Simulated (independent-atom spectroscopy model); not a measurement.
La₂CdPd₂: electron backscattering and penetration

Material: La₂CdPd₂, density 8.088 g/cm³ (from a DFT-relaxed cell). Monte Carlo simulation with 6000 electron tracks, free-atom Dirac elastic cross sections and the Joy-Luo stopping power; no straggling, secondaries or channelling.

Beam tilt 70° from the normal.

```tsv
beam (keV)	backscatter coefficient	mean exit energy / beam energy	depth holding 99 % of tracks (nm)	median deposition depth (nm)	radius holding 90 % of exits (nm)
3	0.62	0.79	58	12	34
25	0.66	0.85	1500	380	820
30	0.66	0.85	2000	520	1100
```

Run: 1.5 s of CPU time on 1 thread of Intel(R) Xeon(R) Processor @ 2.60GHz (shared host), peak memory 0.87 GiB.
